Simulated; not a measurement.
**RaSe in the WC-type structure**

The computed numbers are results of r²SCAN, scalar-relativistic (no spin polarisation) in a plane-wave PAW code at 600 eV, Γ-centred 6×6×6 mesh, 0.05 eV Gaussian smearing. The datasets are the program's generated set soft_2.

Space group P-6m2 (No. 187). a = 4.644 Å, b = 4.644 Å, c = 4.245 Å, α = 90.00°, β = 90.00°, γ = 120.00°
| atom | site | symmetry | x | y | z |
| --- | --- | --- | --- | --- | --- |
| Ra | 1a | -6m2 | 0.0000 | 0.0000 | 0.0000 |
| Se | 1f | -6m2 | 0.6667 | 0.3333 | 0.5000 |

This is a trial structure: the heavier alkaline earths' oxides and chalcogenides take the rock-salt structure.

The cell above was scaled in volume, and shape and atoms were relaxed at each volume within its symmetry. Energies are counted from the cell above.

The cell is relaxed to zero pressure at this level.

```tsv
V (Å³/atom)	ΔE (meV/atom)	P (GPa)	gap on the mesh (eV)
38.06	7.0	1.5	2.17
38.86	1.7	0.7	2.17
39.65	0.0	0.0	2.15
40.44	1.6	-0.6	2.14
41.24	6.1	-1.2	2.11
42.43	17.9	-1.9	2.07
```

**Question.** What do the points give for the equilibrium volume, the bulk modulus and its pressure derivative (third-order Birch–Murnaghan)?

**Answer.** V0 = 39.65 Å³/atom, B0 = 33 GPa, B0′ = 4.3.

B0·V0 = 33.2 GPa × 39.65 Å³ = 8.21 eV/atom sets the scale: near the minimum ΔE ≈ ½ B0 V0 x², with x = V/V0 − 1, and a pressure of 0.3 GPa squeezes the volume by about 1 %. At the ends of the curve: x = −4.0 % predicts 6.6 meV/atom and the run gives 7.0; x = +7.0 % predicts 20.1 meV/atom and the run gives 17.9. The curve is steeper than the parabola on the compressed side and flatter on the expanded side: the bulk modulus rises with pressure.

Kohn–Sham gaps of semilocal functionals lie under measured ones, often by a third or more. Spin–orbit coupling, which matters for such heavy elements, is left out.

Wall time of the runs with 2 atoms in the input, where recorded: r2SCAN fixed-volume relaxation (5 runs), 37 to 53 s each; r2SCAN single point, 64 s. They ran on 2 threads (processor not recorded). The times give a sense of scale, and aren't a controlled comparison. The program was a development build.
